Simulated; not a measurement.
**Structure search for InTeO₂**

All numbers below come from an electronic-structure code, DFT PBE, scalar-relativistic, plane waves, PAW. All cells share a 420 eV cutoff and Γ-centred k meshes spaced at most about 0.3 Å⁻¹ (about 0.25 or finer for metals, 2π included). No spin polarisation.

Energies over the elements count from the elements' standard structures at the same level (O₂ as a molecule), with no fitted energy shifts.

All energies are static (0 K, no zero-point motion). Only the structures computed here compete, so a lower one can exist. The k mesh leaves some 4 meV/atom of noise in the energy of each metallic cell. Spin–orbit coupling, which can matter for Te, is left out. In Pmmm, P4/mmm at 17.8 Å³/atom, P4/mmm at 16.5 Å³/atom, P4/mmm at 15.0 Å³/atom, P6/mmm at 20.3 Å³/atom and others an odd number of electrons in the primitive cell allows no gap without spin; a larger cell or a magnetic state could open one. The reference form of Te is held partly by dispersion forces, which this level lacks.

Invented guesses were relaxed alike, and ends that match in structure were merged. ΔE counts from the first row. Coordination counts O atoms around In and Te (those within 1.25 times the shortest such distance or 1.15 times the sum of covalent radii, 1.27 where that leaves under three; a plus sign parts nearer from farther groups; the shortest distance is added where it exceeds 1.18 times the sum of covalent radii). The ends were matched against large subsets of the Crystallography Open Database and the Materials Project, so a missing match doesn't prove that a structure is unreported.

```
#           reached from  type and space group  atoms  Å³/atom                          coordination  ΔE (meV/atom)  gap on mesh (eV)  in databases
1      KAgO2 type (Pmmm)         Pmmm (No. 47)      4     17.8                 In 8 from 3.0 Å, Te 4              0              0.00      no match
2            random cell      P4/mmm (No. 123)      4     17.8                            In 4, Te 4            121              0.00      no match
3   HfTiN2 type (P4/mmm)      P4/mmm (No. 123)      4     16.5  In 4+2 from 2.5 Å, Te 4+2 from 2.5 Å            208              0.00      no match
4  ZnCu2Ni type (P4/mmm)      P4/mmm (No. 123)      4     15.0      In 8 from 2.7 Å, Te 8 from 2.7 Å            531              0.00      no match
5            random cell      P6/mmm (No. 191)      4     20.3                In 6, Te 12 from 3.9 Å            538              0.00      no match
6            random cell      P6/mmm (No. 191)      4     19.9                In 12 from 3.7 Å, Te 6            563              0.00      no match
```

The lowest: Space group Pmmm (No. 47), orthorhombic, a = 3.247 Å, b = 3.350 Å, c = 6.562 Å. In has 8 O at 2.95 Å, 4 In at 3.25–3.35 Å and 4 Te at 3.68 Å; around Te lie 4 O at 2.19 Å, 4 Te at 3.25–3.35 Å and 4 In at 3.68 Å; O has 2 Te at 2.19 Å, 1 O at 2.95 Å and 4 In at 2.95 Å. Its energy over the elements is −0.52 eV/atom. It lies below the elements, which doesn't yet make it stable against other compounds or structures. An observed structure of this formula, if there is one, may be missing.

```cif
data_structure
_symmetry_space_group_name_H-M 'Pmmm'
_symmetry_Int_Tables_number 47
_cell_length_a 3.2475
_cell_length_b 3.3502
_cell_length_c 6.5618
_cell_angle_alpha 90.000
_cell_angle_beta 90.000
_cell_angle_gamma 90.000
_cell_volume 71.39
loop_
_atom_site_label
_atom_site_type_symbol
_atom_site_symmetry_multiplicity
_atom_site_Wyckoff_symbol
_atom_site_fract_x
_atom_site_fract_y
_atom_site_fract_z
_atom_site_occupancy
In1 In 1 e 0.00000 0.50000 0.00000 1
Te1 Te 1 c 0.00000 0.00000 0.50000 1
O1 O 2 s 0.50000 0.00000 0.72444 1
```

The second: Space group P4/mmm (No. 123), tetragonal, a = 4.664 Å, c = 3.274 Å. In is surrounded by 4 O at 2.33 Å; Te has 4 O at 2.33 Å; O has 2 In at 2.33 Å and 2 Te at 2.33 Å. Counting O atoms around In and Te, the first has In 8 from 3.0 Å, Te 4 and the second has In 4, Te 4. Cells relaxed within their symmetry can be saddle points. Some candidate types were left out of the draw beforehand, so a known form may be missing.
